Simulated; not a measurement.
## Pressure against volume in Si2N

The structure comes from a proposed guess, relaxed at this level; another structure or a mixture of phases may lie lower.

These are results of DFT PBE, scalar-relativistic, plane waves, PAW, not measurements. The final run on the 12-atom cell used 420 eV, a Γ-centred 4×12×4 mesh, 0.10 eV smearing and no spin polarisation.

```cif
data_structure
_symmetry_space_group_name_H-M 'Pnma'
_symmetry_Int_Tables_number 62
_cell_length_a 7.2991
_cell_length_b 2.8047
_cell_length_c 8.1820
_cell_angle_alpha 90.000
_cell_angle_beta 90.000
_cell_angle_gamma 90.000
_cell_volume 167.50
loop_
_atom_site_label
_atom_site_type_symbol
_atom_site_symmetry_multiplicity
_atom_site_Wyckoff_symbol
_atom_site_fract_x
_atom_site_fract_y
_atom_site_fract_z
_atom_site_occupancy
Si1 Si 4 c 0.12423 0.75000 0.94728 1
Si2 Si 4 c 0.09421 0.25000 0.60157 1
N1 N 4 c 0.10560 0.75000 0.73582 1
```

The cell was set to several volumes, with shape and atoms relaxed at each where symmetry leaves them free. Pressure is positive in compression, and energies count from the lowest row. No row has a gap on its mesh.

```
row  V (Å³/atom)  P (GPa)  ΔE (meV/atom)
  1       12.283    16.98           80.4
  2       12.702        ?              ?
  3       13.121     7.28           18.2
  4       13.539     3.39            4.4
  5       13.958     0.01            0.0
  6       14.377    -2.87            3.8
  7       14.796    -5.25           14.4
  8       15.354    -7.63           37.0
```

Task: Find B = −V·ΔP/ΔV from rows 4 and 6 and from rows 1 and 3, and from the two its slope B′ and its value B0 at zero pressure.

Result: Rows 4 and 6 give −(13.539 + 14.377)/2 × (-2.87 − (3.39))/(14.377 − 13.539) = 104.3 GPa at a mean pressure of 0.26 GPa. Rows 1 and 3 give −(12.283 + 13.121)/2 × (7.28 − (16.98))/(13.121 − 12.283) = 147.0 GPa at a mean pressure of 12.13 GPa. So B′ = (147.0 − 104.3)/(12.13 − (0.26)) = 3.60 and B0 = 104.3 − 3.60 × (0.26) = 103.4 GPa. A third-order Birch–Murnaghan fit to all the energies gives B0 = 101.4 GPa and B′ = 4.3.

Task: Estimate the pressure and energy of row 2.

Result: From row 5, V0 = 13.958 × (1 + (0.01)/103.4) = 13.959 Å³/atom. Murnaghan's form P = (B0/B′)·[(V0/V)^B′ − 1] gives (103.4/3.60) × [(13.959/12.702)^3.60 − 1] = 11.62 GPa; the computed pressure is 11.78 GPa, so the estimate is off by -0.16 GPa. The work of compression from row 3, with the mean of the two pressures, gives ΔE = 18.2 + (11.62 + 7.28)/2 × (13.121 − 12.702)/160.2 × 1000 = 42.9 meV/atom (1 eV/Å³ = 160.2 GPa); the computed value is 42.9 meV/atom.

All volumes keep the k mesh of the relaxed cell. A later test with randomly moved atoms came back to the same energy, though modes that don't fit the test's cell weren't probed.

Time and hardware: 9 of the runs behind this (inputs of 12 atoms; 1 unconverged or failed) lasted 30 to 77 s of wall time each (median 64 s), on one thread of AMD EPYC 9R45 (Zen 5). For example: PBE fixed-volume relaxation (7 runs), 51 to 77 s each; PBE cell relaxation, 75 s. Launch command: `dft run input.yaml --threads 1 --pin off --max-ram 2560MiB --backend cpu --events-out ev --progress --plain --runs-dir out`. This isn't a like-for-like benchmark. The hosts were shared, and the program was a development build.
